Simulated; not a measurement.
**TiAl3-type RaIn₃**

Method: PBEsol, scalar-relativistic; no spin polarisation; PAW, 600 eV, 8×8×8 k-mesh, Gaussian smearing of 0.05 eV; PAW files: the program's generated set soft_2.

```yaml
crystal:
  lattice:
    - [-2.79077, 2.79077, 3.96225]
    - [2.79077, -2.79077, 3.96225]
    - [2.79077, 2.79077, -3.96225]
  atoms:
    - { symbol: Ra, position: [0.00000, 0.00000, 0.00000] }
    - { symbol: In, position: [0.50000, 0.50000, 0.00000] }
    - { symbol: In, position: [0.75000, 0.25000, 0.50000] }
    - { symbol: In, position: [0.25000, 0.75000, 0.50000] }
```

The structure was built from a prototype; whether the compound forms in it isn't claimed.

The cell above was scaled in volume, and shape and atoms were relaxed at each volume within its symmetry. Energies are counted from the cell above.

The cell is relaxed to zero pressure at this level.

| V (Å³/atom) | ΔE (meV/atom) | P from the stress (GPa) |
| --- | --- | --- |
| 29.625 | 5.53 | 1.52 |
| 30.242 | 1.29 | 0.71 |
| 30.860 | 0.00 | 0.00 |
| 31.477 | 1.27 | -0.63 |
| 32.094 | 4.83 | -1.19 |

Task: Do the energies and the pressures agree? Compare −ΔE/ΔV between neighbouring points (1 meV/Å³ = 0.1602 GPa) with the mean of their pressures.

Result: 
```csv
interval (Å³/atom),−ΔE/ΔV (GPa),mean P (GPa)
29.63 to 30.24,1.1,1.1
30.24 to 30.86,0.3,0.4
30.86 to 31.48,-0.3,-0.3
31.48 to 32.09,-0.9,-0.9
```
They differ by 0.02 GPa at most.

Task: What do the two routes give for V0, B0 and B0′?

Result: A third-order Birch–Murnaghan fit of the energies: V0 = 30.85 Å³/atom, B0 = 34 GPa, B0′ = 5.5. A polynomial of P in ln V, with B = −dP/d ln V at P = 0: V0 = 30.86 Å³/atom, B0 = 33 GPa, B0′ = 5.2.

B0·V0 = 33.5 GPa × 30.85 Å³ = 6.45 eV/atom sets the scale: near the minimum ΔE ≈ ½ B0 V0 x², with x = V/V0 − 1, and a pressure of 0.3 GPa squeezes the volume by about 1 %. At the ends of the curve: x = −4.0 % predicts 5.1 meV/atom and the run gives 5.5; x = +4.0 % predicts 5.3 meV/atom and the run gives 4.8. Compression costs more and expansion less than the parabola says, since the crystal stiffens as it shrinks; B0′ measures that.

These numbers lack spin–orbit coupling. The run is a metal.

Wall times with 4 atoms in the input, where recorded: PBEsol fixed-volume relaxation (4 runs), 15 to 18 s each; PBEsol single point, 36 s. They ran on 4 threads (processor not recorded). The times give a sense of scale, and aren't a controlled comparison. The program was a development build.
